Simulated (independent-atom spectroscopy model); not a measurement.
# Ga₅Ni: electron backscattering and penetration

Material: Ga₅Ni, density 7.159 g/cm³ (from a DFT-relaxed cell). Monte Carlo simulation with 6000 electron tracks, free-atom Dirac elastic cross sections and the Joy-Luo stopping power; no straggling, secondaries or channelling.

Beam tilt 0° from the normal.

```
beam (keV)  backscatter coefficient  mean exit energy / beam energy  depth holding 99 % of tracks (nm)  median deposition depth (nm)  radius holding 90 % of exits (nm)
         7                     0.32                            0.70                                230                            73                                130
        20                     0.31                            0.69                               1300                           400                                740
        50                     0.31                            0.69                               6000                          1900                               3400
```

Run: 1.8 s of CPU time on 1 thread of Intel(R) Xeon(R) Processor @ 2.60GHz (shared host), peak memory 0.87 GiB.
